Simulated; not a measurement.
Relaxed-ion elastic tensor of CsGeI₃ in space group R3m (No. 160; I on 9b, Cs on 3a, Ge on 3a) in GPa (Voigt order), the unnamed program at the PBEsol level (PAW); density 4.87 g/cm³, 39.97 Å³ per atom.

|  | 1 | 2 | 3 | 4 | 5 | 6 |
|---|---|---|---|---|---|---|
| 1 | 32.4 | 10.1 | 9.3 | 1.9 | 0.0 | 0.0 |
| 2 | 10.1 | 32.4 | 9.3 | -1.9 | 0.0 | 0.0 |
| 3 | 9.3 | 9.3 | 20.8 | 0.0 | 0.0 | 0.0 |
| 4 | 1.9 | -1.9 | 0.0 | 7.9 | 0.0 | 0.0 |
| 5 | 0.0 | 0.0 | 0.0 | 0.0 | 7.9 | 1.9 |
| 6 | 0.0 | 0.0 | 0.0 | 0.0 | 1.9 | 11.2 |

Problem. Is the crystal mechanically stable?

Solution. Yes: the smallest eigenvalue of C is 7.1 GPa.

Problem. Work out the Voigt, Reuss and Hill averages.

Solution. K_V = 15.9, K_R = 15.2, K_H = 15.5; G_V = 9.2, G_R = 8.6, G_H = 8.9 GPa.

Problem. Give Young's modulus, Poisson's ratio, Pugh's ratio and the universal anisotropy index.

Solution. E = 9KG/(3K + G) = 22.4 GPa; ν = 0.26; K/G = 1.75 (near the Pugh limit of 1.75, no verdict); A_U = 5G_V/G_R + K_V/K_R − 6 = 0.41.

Problem. Estimate the sound speeds and the Debye temperature.

Solution. v_l = √((K + 4G/3)/ρ) = 2370 m/s, v_t = √(G/ρ) = 1350 m/s, mean 1500 m/s; Θ = (h/k)(3n/4πV)^(1/3) v_m = 131 K.

Problem. How much does each axis shrink under pressure?

Solution. Linear compressibilities β_i = Σ_j S_ij (j = 1 to 3): x 16, y 16, z 34 per TPa.

The workflow started from an entry of the Crystallography Open Database (COD, 293 K). Its standing as an ambient phase is unchecked. The cell was relaxed with PBEsol under the symmetry of its start; whether a distortion lowers the energy is not shown. Scalar-relativistic: spin–orbit coupling is off unless named, which matters more the heavier the elements.

Potentials: the later of the program's two PAW sets.
